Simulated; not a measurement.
MnAu:
```yaml
crystal:
  lattice:
    - [3.29778, 0.00000, 0.00000]
    - [0.00000, 3.29778, 0.00000]
    - [0.00000, 0.00000, 6.04536]
  atoms:
    - { symbol: Mn, position: [0.50000, 0.50000, 0.00000] }
    - { symbol: Au, position: [0.00000, 0.00000, 0.75000] }
    - { symbol: Mn, position: [0.50000, 0.50000, 0.50000] }
    - { symbol: Au, position: [0.00000, 0.00000, 0.25000] }
```

Relaxed with r²SCAN. Special points in fractions of this cell's reciprocal vectors: Γ (0.000, 0.000, 0.000); X (0.000, 0.500, 0.000); M (0.500, 0.500, 0.000); Z (0.000, 0.000, 0.500); R (0.000, 0.500, 0.500); A (0.500, 0.500, 0.500).

Q: List the band energies nearest the Fermi level at these points for r²SCAN (plane waves, PAW).

A: In eV from the Fermi level; about four levels below and three above (degenerate sets whole), none deeper than 8.9 eV; points with the same levels are listed once.

| k | below | above |
|---|---|---|
| Γ ↑ | -3.18 -3.18 -2.75 -2.59 -1.70 | 1.16 1.69 1.69 |
| X ↑ | -2.64 -0.90 -0.86 -0.36 | 1.33 1.69 2.22 |
| M ↑ | -3.12 -1.91 -1.43 -1.43 | 0.78 0.78 1.91 |
| Z ↑ | -3.30 -3.30 -3.17 -2.68 | 0.89 1.16 1.38 1.38 |
| R ↑ | -2.61 -2.55 -2.13 -1.78 | 1.19 1.24 1.71 |
| A ↑ | -3.12 -2.00 -1.26 -1.26 | 1.65 1.84 2.04 2.04 |

Space group P4/mmm. The cell is the two-atom CsCl-type cell doubled along c. Per two-atom cell c/a = 0.92, over 6 % below the cubic cell it was relaxed from; the layered spin order allows this tetragonal distortion, whose size may depend on the functional. The cell keeps a stress of up to 0.2 GPa. Symmetry was held in the r²SCAN relaxation, as lowered by the spin order; its stability against distortions is not shown here. Magnetic state: started spin-polarised and ended antiferromagnetic (ferromagnetic Mn layers alternating along c), an order chosen from 4 collinear starts compared on coarse meshes (ties went to the first, and starts can fall back to one state), not a proven ground state. Other orbital occupations within this spin state were not tried. Point labels follow the doubled tetragonal cell of the run, not the cubic CsCl-type cell. Scalar-relativistic: spin–orbit coupling is off unless named, which matters more the heavier the elements.

Potentials: the later of the program's two PAW sets.
